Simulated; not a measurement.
Given:

GaAgS$_{2}$ (chalcopyrite)

```cif
data_Ag4Ga4S8
_chemical_formula_sum 'Ag4 Ga4 S8'
_space_group_name_H-M_alt 'I-42d'
_space_group_IT_number 122
_space_group_name_Hall 'I -4 2bw'
_cell_length_a 5.75575
_cell_length_b 5.75575
_cell_length_c 10.39238
_cell_angle_alpha 90.000
_cell_angle_beta 90.000
_cell_angle_gamma 90.000
loop_
_atom_site_label
_atom_site_type_symbol
_atom_site_symmetry_multiplicity
_atom_site_Wyckoff_symbol
_atom_site_fract_x
_atom_site_fract_y
_atom_site_fract_z
_atom_site_occupancy
Ag1 Ag 4 a 0.00000 0.00000 0.00000 1
Ga1 Ga 4 b 0.00000 0.00000 0.50000 1
S1 S 8 d 0.25000 0.21068 0.37500 1
```
(The calculation used a cell of 8 atoms; values per cell refer to that cell.)

The volume is varied about the relaxed value V₀ at fixed cell shape. The atoms relax within the cell's symmetry.

Calculation: r2SCAN (plane waves to 500 eV, PAW, scalar-relativistic). k mesh 8×8×8 (Γ-centred), Fermi-Dirac smearing 0.05 eV. Energies are smeared free energies. Stress and pressure are positive under compression. With the shape held, the modulus is that of even scaling; a crystal free to change shape is softer. GaAgS2 was relaxed with its symmetry unable to fall. The zero of ΔE is the relaxed starting cell.

The scan covers V/V₀ from 0.900 to 1.100 in 9 points.

### Question
What pressure does the cell carry at V/V₀ = 0.900?

### Answer
9.36 GPa.

### Question
What is ΔE at V/V₀ = 0.900?

### Answer
56.7 meV/atom.

### Question
What is ΔE at V/V₀ = 1.100?

### Answer
38.2 meV/atom.

(A scan under strain: stresses follow from slopes of the energy per volume, elastic moduli from its curvatures.)
